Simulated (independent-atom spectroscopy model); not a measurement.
## Photoelectron survey of Na₃PaF₈

Material: Na₃PaF₈, density 4.536 g/cm³ (from a cell in the Crystallography Open Database). Peak areas are calculated for a homogeneous solid (computed cross sections, dipole angular factors, TPP-2M paths, tabulated binding energies of the elements, no chemical shifts). The TPP-2M gap parameter is set to 0, which shortens the paths if the solid is an insulator. Listed are full shells bound by more than 14 eV, with kinetic energy above 150 eV and area above 1 % of the strongest (a doublet is listed only if both partners pass the cuts on binding and kinetic energy, and then whole if its stronger partner passes 1 %); Auger lines and the 2s levels of N, O and F are left out, and shallow levels are bands in real solids.

Input settings:

```yaml
task: "xps"
elements: ["Na", "Pa", "F"]
counts: [3, 1, 8]
density: 4.536   # g/cm^3
photon_energy: 1486.7   # eV
source_analyser_angle: 90   # deg
valence_electrons: 64
tpp_gap_parameter: 0.0   # eV
```

Conditions: photon energy 1486.7 eV, 90° between source and analyser.

```tsv
binding energy (eV)	assignment	relative intensity
17.0	Pa 6p3/2	1.5
27.0	Pa 6p1/2	0.52
30.5	Na 2p	2.1
63.5	Na 2s	5.6
94.0	Pa 5d	20.7
187.0	Pa 5p3/2	7.7
232.0	Pa 5p1/2	2.4
310.0	Pa 5s	2.6
360.0	Pa 4f7/2	76.3
371.0	Pa 4f5/2	59.3
685.4	F 1s	100.0
708.0	Pa 4d5/2	38.5
743.0	Pa 4d3/2	23.0
1007.0	Pa 4p3/2	12.3
1070.8	Na 1s	46.3
1224.0	Pa 4p1/2	1.7
```

Q: How do the shares of the listed intensity compare with the atomic fractions?

A: Pa: 61.6 % of the intensity, 8.3 % of the atoms; F: 25.0 % of the intensity, 66.7 % of the atoms; Na: 13.5 % of the intensity, 25.0 % of the atoms. Subshell cross sections and mean free paths differ from peak to peak.
